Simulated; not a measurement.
From formation energies to a reaction energy: ZnCd4S

Computed with DFT PBE, scalar-relativistic, plane waves, PAW. All cells share a 420 eV cutoff and Γ-centred k meshes spaced at most about 0.3 Å⁻¹ (about 0.25 or finer for metals, 2π included). No spin polarisation.

Energies over the elements count from the elements' standard structures at the same level, with no fitted energy shifts.

These are static total energies at zero pressure. The reference form of S is held partly by dispersion forces, which this level lacks.

A trial structure of ZnCd4S (reached from: TbNdCo4 type (F-43m); relaxed: space group F-43m (No. 216), a = 8.199 Å) has a formation energy of 0.273 eV/atom. At its composition the lowest mixture among the elements and 10 reference phases computed alike (others may be missing) consists of these:

| phase | source | ΔE_f (eV/atom) |
| --- | --- | --- |
| Cd (solid) | element | -0.006 |
| ZnS (F-43m) | COD | -0.822 |

The lowest database cell of Cd (-0.006) lies slightly below the reference, hence the non-zero entry.

Question: Write the balanced decomposition and find its energy per atom, per formula unit and per mole of formula units.

Answer: Balancing Zn, Cd and S gives ZnCd4S → 4 Cd + ZnS. The left side holds 6 atoms, and the products take 4/6 (Cd) and 2/6 (ZnS) of them. The mixture therefore lies at 4/6 × (-0.006) + 2/6 × (-0.822) = -0.278 eV/atom. The reaction energy is -0.278 − (0.273) = -0.551 eV/atom. Times 6 atoms that is -3.306 eV per ZnCd4S, and times 96.485 it is -319 kJ per mole of ZnCd4S. Decomposition is downhill, so the trial structure is unstable against this mixture.
